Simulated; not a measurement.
CoBr2:
```yaml
crystal:
  lattice:
    - [3.75016, 0.00000, 0.00000]
    - [-1.87508, 3.24773, 0.00000]
    - [0.00000, 0.00000, 7.10244]
  atoms:
    - { symbol: Co, position: [0.00000, 0.00000, 0.00000], spin: 2.5 }
    - { symbol: Br, position: [0.33333, 0.66667, 0.20042], spin: 0.3 }
    - { symbol: Br, position: [0.66667, 0.33333, 0.79958], spin: 0.3 }
```

Relaxed with PBE. Special points in fractions of this cell's reciprocal vectors: Γ (0.000, 0.000, 0.000); M (0.500, 0.000, 0.000); K (0.333, 0.333, 0.000); A (0.000, 0.000, 0.500); L (0.500, 0.000, 0.500); H (0.333, 0.333, 0.500).

**Question.** List the band energies nearest the valence-band maximum at these points for plane-wave PAW PBE.

**Answer.** In eV from the valence-band maximum; about four levels below and three above (degenerate sets whole), none deeper than 8.9 eV; points with the same levels are listed once.

| k | below | above |
|---|---|---|
| Γ ↑ | -1.26 -1.26 -0.06 -0.06 | 3.48 5.13 7.74 |
| M ↑ | -1.76 -1.69 -0.47 -0.17 | 4.28 5.92 7.29 |
| K ↑ | -1.44 -1.44 -0.71 -0.71 | 5.05 8.22 8.22 |
| A ↑ | -1.27 -1.27 -0.05 -0.05 | 4.39 5.07 6.87 |
| L ↑ | -1.76 -1.70 -0.46 -0.20 | 4.17 5.83 7.32 |
| H ↑ | -1.46 -1.46 -0.58 -0.58 | 5.38 7.10 7.10 |
| Γ ↓ | -1.07 -1.07 -0.56 -0.56 | 0.47 1.88 1.88 |
| M ↓ | -2.33 -2.33 -0.47 0.00 | 0.49 1.64 1.74 |
| K ↓ | -2.31 -2.31 -0.03 -0.03 | 0.39 1.45 1.45 |
| A ↓ | -1.08 -1.08 -0.56 -0.56 | 0.49 1.89 1.89 |
| L ↓ | -2.31 -2.22 -0.47 0.00 | 0.49 1.61 1.76 |
| H ↓ | -2.23 -2.23 -0.04 -0.04 | 0.39 1.53 1.53 |

Space group P-3m1 (CdI2 type). The workflow started from an entry of the Crystallography Open Database (COD). Its standing as an ambient phase is unchecked. The cell was relaxed with PBE under the symmetry of its start; whether a distortion lowers the energy is not shown. Magnetic state: ferromagnetic, chosen from 5 collinear starts compared on coarse meshes (ties went to the first, and starts can fall back to one state), not a proven ground state. The volume lies over 15 % above that of the usual cell of this phase: another minimum, or an error of the functional. No Hubbard U is applied. A crystal of weakly bound layers computed without a dispersion correction: the cell and the soft elastic constants depend strongly on that. Spin–orbit coupling is left out wherever it is not named.

Potentials: the later of the program's two PAW sets.
